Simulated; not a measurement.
**How far is this ScMo3 from the hull?**

The calculation used an electronic-structure code, DFT PBE, scalar-relativistic, plane waves, PAW. Settings: cutoff 420 eV, Γ-centred meshes spaced at most about 0.3 Å⁻¹, and about 0.25 Å⁻¹ or finer for metals (2π included), Gaussian smearing. No spin polarisation.

Formation energies are uncorrected and refer to the elements' standard structures at the same level.

All energies are static (0 K, no zero-point motion).

The only competitors are the elements: no database compound of this system was among the rivals.

The candidate was reached from: YCd3 type (Fm-3m).

```yaml
crystal:
  lattice:
    - [0.00000, 3.21247, 3.21247]
    - [3.21247, 0.00000, 3.21247]
    - [3.21247, 3.21247, 0.00000]
  atoms:
    - { symbol: Sc, position: [0.00000, 0.00000, 0.00000] }
    - { symbol: Mo, position: [0.25000, 0.25000, 0.25000] }
    - { symbol: Mo, position: [0.75000, 0.75000, 0.75000] }
    - { symbol: Mo, position: [0.50000, 0.50000, 0.50000] }
```

Task: Is it stable, and against what?

Result: Not stable. Its formation energy is 0.128 eV/atom. The lowest competing mixture at this composition is this:

| phase | space group | source | share of atoms | ΔE_f (eV/atom) |
| --- | --- | --- | --- | --- |
| Sc | - | element | 0.2500 | 0.000 |
| Mo | - | element | 0.7500 | 0.000 |

The mixture lies at 0.000 eV/atom, and the candidate lies 128 meV/atom above it. The candidate matches no cell in the subsets of the Crystallography Open Database and the Materials Project at hand. It is metastable at best. Whether it is a true minimum wasn't tested by phonons. It has the BiF3 (D0_3) type.
